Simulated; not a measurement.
AlRu:
```
AlRu
1.0
    2.98251     0.00000     0.00000
    0.00000     2.98251     0.00000
    0.00000     0.00000     2.98251
Al Ru
1 1
Direct
  0.00000   0.00000   0.00000
  0.50000   0.50000   0.50000
```

Relaxed with DFT-r²SCAN with PAW potentials. Indices refer to the conventional cell of Pm-3m, a = 2.9825 Å, b = 2.9825 Å, c = 2.9825 Å, α = 90.00°, β = 90.00°, γ = 90.00°.

Question: Simulate the powder diffraction pattern (Mo Kα, λ = 0.71073 Å; lines above 1 %) up to 2θ = 45°.

Answer: Simulated powder pattern, Mo Kα, λ = 0.71073 Å (kinematic, ideal powder, no thermal factors, no anomalous dispersion; the 30 strongest lines at most, above 1 %, up to 2θ = 45°):

```csv
2θ (°),d (Å),I/Imax (%),hkl
13.69,2.983,44,(100)
19.40,2.109,100,(110)
23.82,1.722,13,(111)
27.57,1.491,18,(200)
30.90,1.334,17,(210)
33.94,1.218,36,(211)
39.39,1.054,11,(220)
41.89,0.994,8.0,(221)+(300)
44.27,0.943,15,(310)
```

Symmetry was held in the r²SCAN relaxation; phonons on a q-mesh show no instability. No spin polarisation was allowed.

Potentials: the later of the program's two PAW sets.
